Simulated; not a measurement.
Given:

ScTi3N:
```
CELL_PARAMETERS angstrom
      4.19688     0.00000     0.00000
      0.00000     4.19688     0.00000
      0.00000     0.00000     4.19688
ATOMIC_POSITIONS crystal
  Sc 0.00000 0.00000 0.00000
  Ti 0.00000 0.50000 0.50000
  Ti 0.50000 0.00000 0.50000
  Ti 0.50000 0.50000 0.00000
  N  0.50000 0.50000 0.50000
```

This is the PBEsol-relaxed structure.

Question: All from the unnamed program at the PBEsol level (PAW), unless another level is named. Predict the Hill bulk and shear moduli.

Answer: 146 and 67.6 GPa.

Question: What about the elastic constants (relaxed ions, GPa)?

Answer: C11 = 216, C12 = 111, C44 = 80.1.

Space group Pm-3m (anti-perovskite). The start of the workflow was typed in or built on a structure type; neither database checked (COD, Materials Project) lists it. Its standing as an ambient phase is unchecked. Symmetry was held in the PBEsol relaxation; whether a distortion lowers the energy is not shown. The workflow began spin-polarised and lost its moments. As this level gives no gap, shear constants depend on the k-mesh and smearing (Fermi–Dirac, 0.1 eV here).

Potentials: the earlier of the program's two PAW sets. The files were generated under PBE; for other functionals the program regenerates the frozen cores, and for LDA and PBEsol the local potential too.
